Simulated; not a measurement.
Input:

Input:
```yaml
crystal:
  lattice:
    - [3.277079, 0.0, 0.0]
    - [-1.6385395, 2.8380336642, 0.0]
    - [0.0, 0.0, 12.7258178603]
  atoms:
    - { symbol: Mo, position: [0.6666666667, 0.3333333333, 0.75] }
    - { symbol: Mo, position: [0.3333333333, 0.6666666667, 0.25] }
    - { symbol: Se, position: [0.3333333333, 0.6666666667, 0.881532507] }
    - { symbol: Se, position: [0.6666666667, 0.3333333333, 0.118467493] }
    - { symbol: Se, position: [0.6666666667, 0.3333333333, 0.381532507] }
    - { symbol: Se, position: [0.3333333333, 0.6666666667, 0.618467493] }
kpoints:
  mp_grid: { grid: [10, 10, 3] }
  band_path:
    path:
      - [[0.0, 0.0, 0.0], [0.5, 0.0, 0.0], [0.3333333333, 0.3333333333, 0.0], [0.0, 0.0, 0.0], [0.0, 0.0, 0.5], [0.5, 0.0, 0.5], [0.3333333333, 0.3333333333, 0.5], [0.0, 0.0, 0.5]]  # Γ-M-K-Γ-A-L-H-A
      - [[0.5, 0.0, 0.5], [0.5, 0.0, 0.0]]  # L-M
      - [[0.3333333333, 0.3333333333, 0.5], [0.3333333333, 0.3333333333, 0.0]]  # H-K
      - [VBM, CBM]
    npoints: 12
basis: { xc_grid: 2 }
hamiltonian:
  xc: pbe
  dispersion: d3bj
  pseudopotentials: { paw: { folder: ./paw }, kind: paw }
scf:
  n_extra_bands: 12
  convergence: { dr2_threshold: 0.0000000001 }
  occupations: { method: fixed }
checkpoint: { write: static.run }
output:
  forces: true
  stress: true
  eigenvalues: true
  cutoff_correction: 700 eV
  dos:
    e_range: [-15.0, 12.0]
    de: 0.05
    nscf_kmesh: { grid: [15, 15, 4] }
    projected: { site_lists: { cell: [Mo, Se] } }
```

Output (shortened):

```
Pseudopotential: Mo, paw, valence charge 14
Pseudopotential: Se, paw, valence charge 16
Functional definition: PBE
Crystal: 6 atoms, lattice volume = 118.356 Å³
Basis set: ecut = 420 eV, 2347 PW (Γ), exchange–correlation on 48×48×180 points (8 copies of the dense FFT grid, shifted against one another)
Bands: 58, of which v1, the nominal top of the filled ones, is band 46 counted from 1 (45 counted from 0)
Symmetry: 24 space group operations
Space group: P63/mmc (ITA 194), of the structure as read, at distance tolerance 4.9e-5 Å
k-points: 28 of 300
SCF iter   1: F=—  HF=-31796.688228 eV  |F-HF|=—  |Δ(HF+E_count)|=         —  Δρ=4.24e-2  dr2=5.69e0  ethr=3.10e-3  ⟨swp⟩=4.7  Hψ=4989  notcnv=0  defer=214
preconditioner: auto → Resta (q_TF=auto, 2.616 Å⁻¹)
SCF iter   2: F=—  HF=-31795.663982 eV  |F-HF|=—  |Δ(HF+E_count)|=    1.02e0  Δρ=2.70e-2  dr2=1.32e0  ethr=3.10e-3  ⟨swp⟩=2.0  Hψ=2150  notcnv=0  defer=176
SCF iter   3: F=—  HF=-31795.400369 eV  |F-HF|=—  |Δ(HF+E_count)|=   2.64e-1  Δρ=1.62e-2  dr2=9.46e-1  ethr=1.43e-3  ⟨swp⟩=2.4  Hψ=2365  notcnv=0  defer=173
SCF iter   4: F=—  HF=-31795.282885 eV  |F-HF|=—  |Δ(HF+E_count)|=   1.17e-1  Δρ=3.79e-3  dr2=1.87e-2  ethr=1.03e-3  ⟨swp⟩=2.0  Hψ=1935  notcnv=0  defer=251
SCF iter   5: F=—  HF=-31795.284363 eV  |F-HF|=—  |Δ(HF+E_count)|=   1.48e-3  Δρ=8.42e-4  dr2=2.29e-3  ethr=2.03e-5  ⟨swp⟩=2.1  Hψ=2695  notcnv=0  defer=280
SCF iter   6: F=—  HF=-31795.284786 eV  |F-HF|=—  |Δ(HF+E_count)|=   4.23e-4  Δρ=3.82e-4  dr2=2.14e-4  ethr=2.49e-6  ⟨swp⟩=2.0  Hψ=2796  notcnv=0  defer=280
SCF iter   7: F=—  HF=-31795.284852 eV  |F-HF|=—  |Δ(HF+E_count)|=   6.53e-5  Δρ=1.46e-4  dr2=6.10e-5  ethr=2.32e-7  ⟨swp⟩=2.0  Hψ=2764  notcnv=0  defer=220
SCF iter   8: F=—  HF=-31795.284849 eV  |F-HF|=—  |Δ(HF+E_count)|=   2.44e-6  Δρ=5.00e-5  dr2=2.10e-6  ethr=6.63e-8  ⟨swp⟩=2.0  Hψ=1950  notcnv=0  defer=112
SCF iter  13: F=-31795.284855 eV  HF=-31795.284855 eV  |F-HF|=5.09e-11  |Δ(HF+E_count)|=  7.28e-12  Δρ=1.38e-7  dr2=5.42e-11  ethr=1.00e-12  ⟨swp⟩=4.0  Hψ=5160  notcnv=0
SCF 1 converged in 13 iterations: F = -31795.284855 eV  dr2 = 5.42e-11
NSCF: frozen V_eff on 28 k-points
NSCF: frozen V_eff on 28 k-points
NSCF: frozen V_eff on 28 k-points
NSCF: frozen V_eff on 2 k-points
NSCF: frozen V_eff on 10 k-points
NSCF: frozen V_eff on 8 k-points
NSCF: frozen V_eff on 16 k-points
NSCF: frozen V_eff on 3 k-points
NSCF: frozen V_eff on 7 k-points
NSCF: frozen V_eff on 5 k-points
NSCF: frozen V_eff on 13 k-points
NSCF: frozen V_eff on 3 k-points
NSCF: frozen V_eff on 13 k-points
NSCF: frozen V_eff on 3 k-points
NSCF: frozen V_eff on 4 k-points
NSCF: frozen V_eff on 124 k-points
NSCF: frozen V_eff on 81 k-points
SCF converged after 13 iterations
Free energy (F): -31795.284855 eV
Harris-Foulkes:  -31795.284855 eV  (|F-HF|=5.09e-11)
Internal energy: -31795.284855 eV  (E = F + TS)
E sigma→0 (E₀):  -31795.284855 eV
Estimated correction to a cutoff of 700 eV: -0.004114 eV
Fermi energy:    12.511842 eV
--- Per-component energies (eV) ---
  E_band       = -1624.214757
  E_kinetic    = 1290.694447
  E_local      = -12322.929684  (includes V_loc(G=0)·N_el)
  E_nonlocal   = -1119.742010
  E_hartree    = 6201.684236
  E_xc         = -695.314747
  E_vxc        = -804.374039  (∫ρ·V_xc dr)
  E_paw        = -14943.734660  (= ΣΔE_a)
  E_vpaw       = -1071.230237  (= ΣTr[D̂ρ^β])
  E_aug_tail   = -0.001459  (compensation charges beyond the density's cutoff)
  E_ewald      = -10203.063867
  E_disp       = -2.877112  (pairwise vdW)
  E_smearing   =  0.000000  (= −TS)
  E_closure    = 0.000000  (closes the sum)
  Σ components = -31795.284855   (vs F -31795.284855, Δ=0.00e0)
  [band-id]    e_kinetic+e_local+e_nonlocal+2·e_hartree+e_vxc+e_vpaw+e_augmentation_tail = -1624.214510   (vs E_band -1624.214757, Δ=2.48e-4)
--- Forces (eV/Å), atoms counted from 1 ---
  atom   1  Mo     0.00000000     0.00000000     0.00000000
  atom   2  Mo     0.00000000     0.00000000     0.00000000
  atom   3  Se     0.00000000     0.00000000    -0.00063022
  atom   4  Se     0.00000000     0.00000000     0.00063022
  atom   5  Se     0.00000000     0.00000000    -0.00063022
  atom   6  Se     0.00000000     0.00000000     0.00063022
  max |Σ_I F_I| component: 5.78e-18 eV/Å
--- Stress (GPa, compression-positive) ---
       -0.010307       0.000000       0.000000
        0.000000      -0.010307       0.000000
        0.000000       0.000000       0.010739
  P = ⅓ Tr σ = -0.0033 GPa (-0.033 kbar)
--- Band table (eV; the first three rows and the last of 28) ---
  k-point 0: bands = ["-48.6888", "-48.6888", "-35.3091", "-35.3091", "-35.3090", "-35.3090", "-35.3087", "-35.3087", "-35.3087", "-35.3087", "-35.2739", "-35.2739", "-35.2735", "-35.2735", "-35.2730", "-35.2730", "-35.2725", "-35.2725", "-35.2603", …
  k-point 1: bands = ["-48.6888", "-48.6888", "-35.3091", "-35.3091", "-35.3090", "-35.3090", "-35.3087", "-35.3087", "-35.3087", "-35.3087", "-35.2738", "-35.2738", "-35.2736", "-35.2736", "-35.2728", "-35.2728", "-35.2726", "-35.2726", "-35.2602", …
  k-point 2: bands = ["-48.6864", "-48.6864", "-35.3090", "-35.3089", "-35.3088", "-35.3087", "-35.3086", "-35.3086", "-35.3083", "-35.3082", "-35.2740", "-35.2740", "-35.2735", "-35.2735", "-35.2732", "-35.2730", "-35.2728", "-35.2726", "-35.2601", …
  k-point 27: bands = ["-48.6612", "-48.6612", "-35.3072", "-35.3072", "-35.3065", "-35.3065", "-35.3057", "-35.3057", "-35.3055", "-35.3055", "-35.2755", "-35.2752", "-35.2747", "-35.2747", "-35.2740", "-35.2737", "-35.2734", "-35.2733", "-35.2578", …
```

Cost: about 50 core-seconds (a rough figure) on shared cores.

Space group P6_3/mmc. Symmetry was held in the PBE+D3(BJ) relaxation. No spin polarisation was allowed. Spin–orbit coupling is left out wherever it is not named.

Potentials: the earlier of the program's two PAW sets.

The program is a plane-wave DFT code.
